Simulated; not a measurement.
**How far is this PIr from the hull?**

These are results of an electronic-structure code, DFT PBE, scalar-relativistic, plane waves, PAW, not measurements. Settings: cutoff 420 eV, Γ-centred meshes spaced at most about 0.3 Å⁻¹, and about 0.25 Å⁻¹ or finer for metals (2π included), Gaussian smearing. No spin polarisation.

The zero of energy is the elements' standard structures at the same level; no fitted shifts are applied. The references include black phosphorus.

These are static total energies at zero pressure. Spin–orbit coupling, which can matter for Ir, is left out. The reference form of P is held partly by dispersion forces, which this level lacks.

The competitors are the elements and 3 reference phases of this chemical system (from databases or known types: P2Ir, P3Ir, PIr2), relaxed at the same level; other known phases may be missing.

The candidate was reached from: AlSb type (F-43m).

```
CELL_PARAMETERS angstrom
0.00000 2.62620 2.62620
2.62620 0.00000 2.62620
2.62620 2.62620 0.00000
ATOMIC_POSITIONS crystal
P 0.75000 0.75000 0.75000
Ir 0.00000 0.00000 0.00000
```

The lowest competing mixture at this composition:

```tsv
phase	space group	source	share of atoms	ΔE_f (eV/atom)
PIr2	Fm-3m (No. 225)	COD	0.5000	-0.400
P2Ir	P2_1/c (No. 14)	Materials Project	0.5000	-0.748
```

Question: What are the hull's energy here, the candidate's formation energy and its margin?

Answer: The hull lies at -0.574 eV/atom, the weighted sum of the last column. The candidate has -0.401 eV/atom, which is 173 meV/atom above it (174 meV/atom from unrounded values). The candidate matches no cell in the subsets of the Crystallography Open Database and the Materials Project at hand. It is metastable at best. Whether it is a true minimum wasn't tested by phonons. It has the zinc blende type.
